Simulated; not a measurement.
Here is the system:

GaN (rock salt, Fm-3m), a = b = c = 4.2199 Å, α = β = γ = 90.00°; the cell used has 2 atoms.

This is the PBEsol-relaxed structure.

### Question
All from PBEsol in a plane-wave PAW code, unless another level is named. Predict the formation energy from the elements (no fitted shifts).

### Answer
-0.15 eV/atom.

### Question
What about the electron effective mass?

### Answer
0.18, 0.18, 0.47 mₑ (principal values).

### Question
Predict the band gap.

### Answer
0.54 eV (indirect).

### Question
And the smallest direct gap on the standard path?

### Answer
2.80 eV.

### Question
What about the conduction-band minimum?

### Answer
at X (3 equivalent valleys).

### Question
Next, the valence-band maximum?

### Answer
on the K–Γ line, 53 % of the way from K.

This is a known high-pressure phase of the composition, computed here at zero pressure and temperature. Symmetry was held in the PBEsol relaxation; whether a distortion lowers the energy is not shown. The references are the lowest solids computed at this level, not always the standard phases (solids in place of the gases). Spin–orbit coupling is left out wherever it is not named.

Potentials: the earlier of the program's two PAW sets. The files were generated under PBE; for other functionals the program regenerates the frozen cores, and for LDA and PBEsol the local potential too.
